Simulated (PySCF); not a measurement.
A molecule has these computed properties:

```
Property                                                                                           Result
----------------------------------------------------------------------------------------------  ---------
highest occupied level (CAM-B3LYP/def2-TZVPD, PySCF; gas phase, geometry PBE-D3(BJ)/def2-TZVP)  -15.51 eV
orbital gap (CAM-B3LYP/def2-TZVPD, PySCF; gas phase, geometry PBE-D3(BJ)/def2-TZVP)               8.29 eV
orbital gap (PBE/def2-TZVPD, PySCF; gas phase, geometry PBE-D3(BJ)/def2-TZVP)                     3.55 eV
highest occupied level (r2SCAN/def2-TZVPD, PySCF; gas phase, geometry B3LYP-D3(BJ)/def2-TZVP)   -13.09 eV
orbital gap (r2SCAN/def2-TZVPD, PySCF; gas phase, geometry B3LYP-D3(BJ)/def2-TZVP)                4.15 eV
highest occupied level (PBE/def2-TZVPD, PySCF; gas phase, geometry PBE-D3(BJ)/def2-TZVP)        -12.77 eV
```

### Question
Identify it.
A) H4SiZn (SMILES [SiH3][ZnH])
B) H5OSi2+ (cation, SMILES [SiH2+]O[SiH3])
C) H4BeSi (SMILES [BeH][SiH3])
D) HI2Si+ (cation, SMILES I[SiH+]I)

### Answer
B, H5OSi2+ (cation, SMILES [SiH2+]O[SiH3]). The others differ: HI2Si+ (cation, SMILES I[SiH+]I) has orbital gap 2.87 eV (PBE/def2-TZVPD, PySCF; gas phase, geometry B3LYP-D3(BJ)/def2-SVP) and orbital gap 6.90 eV (CAM-B3LYP/def2-TZVPD, PySCF; gas phase, geometry B3LYP-D3(BJ)/def2-SVP); H4BeSi (SMILES [BeH][SiH3]) has highest occupied level -6.76 eV (PBE/def2-TZVPD, PySCF; gas phase, geometry B3LYP-D3(BJ)/def2-TZVP) and orbital gap 4.53 eV (PBE/def2-TZVPD, PySCF; gas phase, geometry B3LYP-D3(BJ)/def2-TZVP); H4SiZn (SMILES [SiH3][ZnH]) has highest occupied level -6.31 eV (PBE/def2-TZVPD, PySCF; gas phase, geometry B3LYP-D3(BJ)/def2-TZVP) and orbital gap 4.44 eV (PBE/def2-TZVPD, PySCF; gas phase, geometry B3LYP-D3(BJ)/def2-TZVP).
